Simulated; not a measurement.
Question: Name crystals whose computed values (PBEsol in a plane-wave PAW code) fall in these windows: HSE06 gap (eV) 2.8 to 3.8; gap (eV) 2.0 to 2.7; B₀ by P(V) fit (GPa) 170 to 220.

Answer: 

```
crystal                                  HSE06 gap (eV)  gap (eV)  B₀ by P(V) fit (GPa)
---------------------------------------  --------------  --------  --------------------
B6P, R-3m (B on 18h, B on 18h, P on 6c)            3.25      2.39                   204
KTaO3, cubic perovskite                            3.58      2.14                   203
```
Others may fit too.

Standing as an ambient phase not checked: B6P, R-3m (B on 18h, B on 18h, P on 6c). All cells were relaxed under the symmetry of their starts (and spin orders); stability against distortions was not tested throughout. Rows with no word on spin ran without spin polarisation. Spin–orbit coupling is left out wherever it is not named.

Potentials: the later of the program's two PAW sets.
